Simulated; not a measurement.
Problem. ZnCl$_{2}$ in space group I-42d (No. 122; Zn on 4a, Cl on 8d) is relaxed with DFT-PBE with PAW potentials. What lattice parameters of the conventional cell result?

Solution. a = 5.907 Å, c = 10.026 Å.

Problem. Give the free coordinates with the occupied sites.

Solution. In one choice of origin and axes:

```
atom  site  symmetry       x       y       z
----  ----  --------  ------  ------  ------
Zn      4a      -4..  0.0000  0.0000  0.0000
Cl      8d       .2.  0.2500  0.2899  0.3750
```

Problem. Is it a metal or does it have a gap at this level?

Solution. A gap of 4.10 eV, direct.

Its axis ratio c/a = 1.70 departs by over 6 % from that of the usual cell of this phase: another minimum, or an error of the functional. The PBE relaxation kept the symmetry of its start; its stability against distortions is not shown here. The volume lies over 15 % above that of the usual cell of this phase: another minimum, or an error of the functional.

Potentials: the later of the program's two PAW sets.
